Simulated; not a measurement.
**From formation energies to a reaction energy: InGa3N4**

All numbers below come from DFT PBE, scalar-relativistic, plane waves, PAW. Settings: cutoff 420 eV, Γ-centred meshes spaced at most about 0.3 Å⁻¹ (2π included), Gaussian smearing. No spin polarisation.

Energies over the elements count from the elements' standard structures at the same level (N₂ as a molecule), with no fitted energy shifts.

These are static total energies at zero pressure.

A trial structure of InGa3N4 (reached from: In and Ga ordered on zinc blende sites; relaxed: space group P-43m (No. 215), a = 4.673 Å) has a formation energy of -0.254 eV/atom. At its composition the lowest mixture among the elements and 10 reference phases computed alike (others may be missing) consists of these:

| phase | source | ΔE_f (eV/atom) |
| --- | --- | --- |
| In (solid) | element | -0.002 |
| N2 (gas) | element | 0.000 |
| GaN (P6_3mc) | Materials Project | -0.443 |

The lowest database cell of In (-0.002) lies slightly below the reference, hence the non-zero entry.

**Question.** Write the balanced decomposition and find its energy per atom, per formula unit and per mole of formula units.

**Answer.** Balancing In, Ga and N gives 2 InGa3N4 → 2 In + N2 + 6 GaN. The left side holds 16 atoms, and the products take 2/16 (In), 2/16 (N2) and 12/16 (GaN) of them. The mixture therefore lies at 2/16 × (-0.002) + 2/16 × (0.000) + 12/16 × (-0.443) = -0.333 eV/atom. The reaction energy is -0.333 − (-0.254) = -0.079 eV/atom. Times 8 atoms that is -0.632 eV per InGa3N4, and times 96.485 it is -61 kJ per mole of InGa3N4. Decomposition is downhill, so the trial structure is unstable against this mixture. Entropy of the gas would favour the products further at finite temperature.
